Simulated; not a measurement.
Starting cell, ZrO2 (polar-ZrO2 type, space group Pca2_1):

```
CELL_PARAMETERS angstrom
      5.32380     0.00000     0.00000
      0.00000     5.09807     0.00000
      0.00000     0.00000     5.12809
ATOMIC_POSITIONS crystal
  Zr 0.03061 0.26578 0.24988
  Zr 0.96939 0.73422 0.74988
  Zr 0.53061 0.73422 0.24988
  Zr 0.46939 0.26578 0.74988
  O  0.36449 0.06507 0.10466
  O  0.63551 0.93493 0.60466
  O  0.86449 0.93493 0.10466
  O  0.13551 0.06507 0.60466
  O  0.22603 0.53462 0.00146
  O  0.77397 0.46538 0.50146
  O  0.72603 0.46538 0.00146
  O  0.27397 0.53462 0.50146
```

A phonon eigenvector at Γ is frozen into this cell: atom i moves by Q times the vector below, so Q is the largest atomic displacement, in Å. The cell is held.

| atom | x | y | z |
|---|---|---|---|
| Zr1 | -0.212 | -0.204 | 0.010 |
| Zr2 | -0.212 | -0.204 | -0.010 |
| Zr3 | 0.212 | -0.204 | -0.010 |
| Zr4 | 0.212 | -0.204 | 0.010 |
| O5 | 0.225 | 0.485 | -0.845 |
| O6 | 0.225 | 0.485 | 0.845 |
| O7 | -0.225 | 0.485 | 0.845 |
| O8 | -0.225 | 0.485 | -0.845 |
| O9 | -0.116 | 0.679 | -0.723 |
| O10 | -0.116 | 0.679 | 0.723 |
| O11 | 0.116 | 0.679 | 0.723 |
| O12 | 0.116 | 0.679 | -0.723 |

All values below come from PBE (plane waves to 420 eV, PAW, scalar-relativistic). k mesh 5×5×5 (Γ-centred), Fermi-Dirac smearing 0.05 eV. The energy includes the smearing's −TS. Compression counts positive. ZrO2 is run without spin polarisation. ZrO2 was relaxed with its symmetry unable to fall. The zero of ΔE is the undisplaced structure.

```json
[
 {"Q (Å)": "-0.180", "ΔE (meV/cell)": "1419", "P (GPa)": "7.97", "−dE/dQ from forces (eV/Å)": "16.762"},
 {"Q (Å)": "-0.150", "ΔE (meV/cell)": "966", "P (GPa)": "5.51", "−dE/dQ from forces (eV/Å)": "13.458"},
 {"Q (Å)": "-0.120", "ΔE (meV/cell)": "609", "P (GPa)": "3.51", "−dE/dQ from forces (eV/Å)": "10.435"},
 {"Q (Å)": "-0.090", "ΔE (meV/cell)": "338", "P (GPa)": "1.97", "−dE/dQ from forces (eV/Å)": "7.634"},
 {"Q (Å)": "-0.060", "ΔE (meV/cell)": "149", "P (GPa)": "0.87", "−dE/dQ from forces (eV/Å)": "4.998"},
 {"Q (Å)": "-0.030", "ΔE (meV/cell)": "37", "P (GPa)": "0.22", "−dE/dQ from forces (eV/Å)": "2.472"},
 {"Q (Å)": "0.000", "ΔE (meV/cell)": "0", "P (GPa)": "0.00", "−dE/dQ from forces (eV/Å)": "0.000"},
 {"Q (Å)": "0.030", "ΔE (meV/cell)": "37", "P (GPa)": "0.22", "−dE/dQ from forces (eV/Å)": "-2.472"},
 {"Q (Å)": "0.060", "ΔE (meV/cell)": "149", "P (GPa)": "0.87", "−dE/dQ from forces (eV/Å)": "-4.998"},
 {"Q (Å)": "0.090", "ΔE (meV/cell)": "338", "P (GPa)": "1.97", "−dE/dQ from forces (eV/Å)": "-7.634"},
 {"Q (Å)": "0.120", "ΔE (meV/cell)": "609", "P (GPa)": "3.51", "−dE/dQ from forces (eV/Å)": "-10.435"},
 {"Q (Å)": "0.150", "ΔE (meV/cell)": "966", "P (GPa)": "5.51", "−dE/dQ from forces (eV/Å)": "-13.458"},
 {"Q (Å)": "0.180", "ΔE (meV/cell)": "1419", "P (GPa)": "7.97", "−dE/dQ from forces (eV/Å)": "-16.762"}
]
```

Summary:

```
Quantity                                                                                                             Result
-----------------------------------------------------------  --------------------------------------------------------------
Energy at Q = 0.180 Å                                                                                         1419 meV/cell
Space group of the distorted cell                                                           Pc (No. 7), lowered from Pca2_1
Symmetry of the curve                                                                         even: the same for both signs
Shape of the curve                                           a single well with its minimum at or next to zero displacement
Harmonic wavenumber from the curvature (finite differences)                                                        374 cm⁻¹
Wavenumber by perturbation theory (DFPT, on another k mesh)                                                        374 cm⁻¹
```

(A displaced cell: forces are minus the slopes of the energy, force constants its curvatures, and phonons follow from these.)
